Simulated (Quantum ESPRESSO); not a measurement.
Band energies of GaS monolayer

```xyz
4
Lattice="3.5702 0.0000 0.0000 -1.7851 3.0919 0.0000 0.0000 0.0000 18.2000" Properties=species:S:1:pos:R:3 pbc="T T T"
S      0.0000     0.0000     2.3030
S      0.0000     0.0000    -2.3030
Ga     0.0000     2.0612    -1.2184
Ga     0.0000     2.0612     1.2184
```

PBEsol (Quantum ESPRESSO, PseudoDojo norm-conserving, 80 Ry, scalar-relativistic); path ΓMKΓ; energies in eV from the valence-band maximum.

```csv
k (1/Å),point,band 15,band 16,band 17,band 18,band 19,band 20,band 21,band 22
0.00,Γ,-0.82,-0.82,-0.72,-0.72,-0.11,2.65,3.64,5.37
0.11,,-1.08,-0.96,-0.87,-0.76,-0.07,2.86,3.84,5.19
0.23,,-1.67,-1.52,-1.02,-0.89,-0.02,3.29,4.15,4.96
0.45,,-3.00,-2.33,-1.46,-1.29,-0.05,3.38,3.67,5.60
0.56,,-3.43,-2.31,-1.69,-1.50,-0.18,2.96,3.49,5.44
0.79,,-3.43,-2.04,-2.02,-1.82,-0.78,2.54,3.00,4.83
0.90,,-3.22,-2.13,-1.91,-1.90,-1.10,2.47,2.84,4.62
1.02,M,-3.12,-2.16,-1.94,-1.86,-1.25,2.46,2.78,4.55
1.25,,-3.34,-2.73,-2.52,-1.72,-1.23,2.89,3.37,5.13
1.37,,-3.76,-3.29,-2.49,-1.66,-1.25,2.90,3.70,5.01
1.60,K,-4.26,-3.85,-2.24,-1.58,-1.39,2.65,3.95,4.98
1.69,,-4.19,-3.77,-2.33,-1.60,-1.32,2.70,3.93,4.96
1.87,,-3.68,-3.28,-2.83,-1.75,-0.89,3.07,3.92,4.82
1.96,,-3.32,-3.09,-2.94,-1.88,-0.64,3.31,3.96,4.76
2.05,,-3.27,-2.92,-2.58,-2.03,-0.41,3.50,4.03,4.79
2.23,,-3.19,-2.27,-2.10,-1.84,-0.10,3.78,4.08,5.05
2.32,,-2.88,-2.28,-1.72,-1.51,-0.03,3.96,3.99,5.05
2.51,,-1.91,-1.73,-1.14,-1.00,-0.01,3.48,4.35,4.74
2.60,,-1.40,-1.27,-0.96,-0.84,-0.04,3.11,4.09,4.97
2.78,Γ,-0.82,-0.82,-0.72,-0.72,-0.11,2.65,3.64,5.37
```

The PBEsol gap is indirect, 2.46 eV, from 69 % of the way from K to Γ to M; the smallest direct gap is 2.76 eV. Another valence extremum on the path lies within 0.02 eV, too close to call. The valence-band maximum lies 6.24 eV below the vacuum level.

Spin-orbit splittings are left out.

Geometry relaxed with PBEsol.
